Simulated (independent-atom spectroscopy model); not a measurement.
**Ion backscattering of Sm₂Co₇B₃**

Material: Sm₂Co₇B₃, density 8.918 g/cm³ (from a DFT-relaxed cell). Calculated for a thin film: kinematic factor at the mean atomic weight, Rutherford cross section in the laboratory frame with L'Ecuyer screening, area = atoms × cross section. Energy loss, isotope splitting and nuclear resonances are left out, resolution is ideal, and atoms about as light as the ion give no peak.

Conditions: 2 MeV ⁴He ions, scattering angle 170°.

```
energy (keV)  assignment  relative intensity  kinematic factor  cross section (b/sr)
         427           B                0.74            0.2136                0.0246
        1527          Co                66.4            0.7634                 0.947
        1799          Sm               100.0            0.8997                  4.99
```

Question: How do the shares of the listed intensity compare with the atomic fractions?

Answer: Sm: 59.8 % of the intensity, 16.7 % of the atoms; Co: 39.7 % of the intensity, 58.3 % of the atoms; B: 0.4 % of the intensity, 25.0 % of the atoms. The Rutherford cross section grows roughly as Z².
